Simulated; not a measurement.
A starting guess for TiNi:

```
CELL_PARAMETERS angstrom
      1.54570    -4.74740     0.00000
      1.54570     4.74740     0.00000
      0.00000     0.00000     3.89580
ATOMIC_POSITIONS crystal
  Ti 0.86101 0.13899 0.75000
  Ti 0.13899 0.86101 0.25000
  Ni 0.58425 0.41575 0.75000
  Ni 0.41575 0.58425 0.25000
```
Starting moments (μB, in the order of the atoms Ti Ti Ni Ni): 0.0 0.0 2.0 2.0.

Q: What pressure and largest force component does the unnamed program at the PBEsol level (PAW) find here?

A: -9.4 GPa and 0.15 eV/Å.

Q: Cell and atoms are relaxed under the start's symmetry. What changes?

A: The volume shrinks by 7.1 % and the energy changes by -42 meV/atom; space group Cmcm. Structure at the end of this first relaxation, on an 11×11×9 k-mesh:
```
CELL_PARAMETERS angstrom
      1.44044    -4.64531     0.00000
      1.44044     4.64531     0.00000
      0.00000     0.00000     3.96956
ATOMIC_POSITIONS crystal
  Ti 0.85695 0.14305 0.75000
  Ti 0.14305 0.85695 0.25000
  Ni 0.58494 0.41506 0.75000
  Ni 0.41506 0.58494 0.25000
```

The start of the workflow was typed in or built on a structure type; neither database checked (COD, Materials Project) lists it. COD files the formula under space group No. 11, 147, so this cell is another polymorph or a model. Whether it is the stable phase at ambient conditions was not checked. The cell was relaxed with PBEsol under the symmetry of its start; whether a distortion lowers the energy is not shown. The workflow began spin-polarised and lost its moments.

Potentials: the earlier of the program's two PAW sets. The files were generated under PBE; for other functionals the program regenerates the frozen cores, and for LDA and PBEsol the local potential too.
